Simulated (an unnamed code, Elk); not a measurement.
## Deep levels in CdPd

```
Cd Pd
1.0
     3.02760    0.00000    0.00000
     0.00000    3.02760    0.00000
     0.00000    0.00000    3.63100
Cd Pd
1 1
Direct
  0.00000 0.00000 0.00000
  0.50000 0.50000 0.50000
```

Atom numbers follow the list: Cd1, Pd2.

The cell comes from COD entry 1524979, which wasn't checked; take it as a given geometry.

Spin polarisation is left out, and whether a magnetic state lies lower isn't shown here.

All numbers below come from Elk 11.2.3 with local patches, DFT, PBE, all-electron APW+lo, Dirac cores, scalar-relativistic bands.

The runs use a Γ-centred 11×11×9 k mesh, Fermi–Dirac smearing of 0.0816 eV, R·Kmax = 8 on the mean sphere radius, lmax = 10, no spin polarisation; the unnamed code's LAPW agrees with Elk's plain run of this crystal in finding no gap (where the two part, Elk's levels and gaps are left out).

Levels are Kohn–Sham eigenvalues in eV below the Fermi level. Cores are solved by the Dirac equation on point nuclei, without Breit or QED terms; the bands are scalar-relativistic. These are initial-state values: measured binding energies are usually larger (except deep s levels of the heaviest atoms), while splittings and shifts carry over better.

Cd1 (sphere radius 2.44 bohr, 46.40 e inside): 1s 26506.8, 2s 3931.5, 2p1/2 3659.7, 2p3/2 3467.3, 3s 730.16, 3p1/2 621.26, 3p3/2 586.89, 3d3/2 394.24, 3d5/2 387.26, 4s 102.58
Pd2 (sphere radius 2.44 bohr, 44.71 e inside): 1s 24152.3, 2s 3524.9, 2p1/2 3269.5, 2p3/2 3110.1, 3s 634.90, 3p1/2 534.09, 3p3/2 506.30, 3d3/2 327.87, 3d5/2 322.33

What are the spin–orbit splittings of the core shells of Cd1?

2p 192.4 eV, 3p 34.4 eV, 3d 7.0 eV.

Shifts from these values (positive: deeper below the Fermi level) under changes of the run:

| change | Cd1 1s (eV) | Cd1 4s (eV) | Pd2 1s (eV) | Pd2 3d5/2 (eV) |
| --- | --- | --- | --- | --- |
| functional revPBE | ? | +0.04 | +1.05 | -0.03 |
| volume scaled by 1.03 | -0.04 | -0.05 | -0.05 | -0.06 |
| functional LDA | -32.53 | -0.33 | -30.83 | ? |
| volume scaled by 1.06 | -0.07 | -0.10 | -0.11 | -0.13 |
| volume scaled by 0.97 | +0.04 | +0.06 | +0.06 | +0.07 |

What belongs in the row "functional revPBE", column "Cd1 1s (eV)"?

+1.11.

Fill in "Pd2 3d5/2 (eV)" for the row "functional LDA".

+0.18.

Wall times with 2 atoms in the input: unnamed code, 46 s, on one thread of Arm Neoverse N1 or Arm Neoverse V1 (where recorded). The times give a sense of scale. Some hosts were shared, and the unnamed code was a development build.
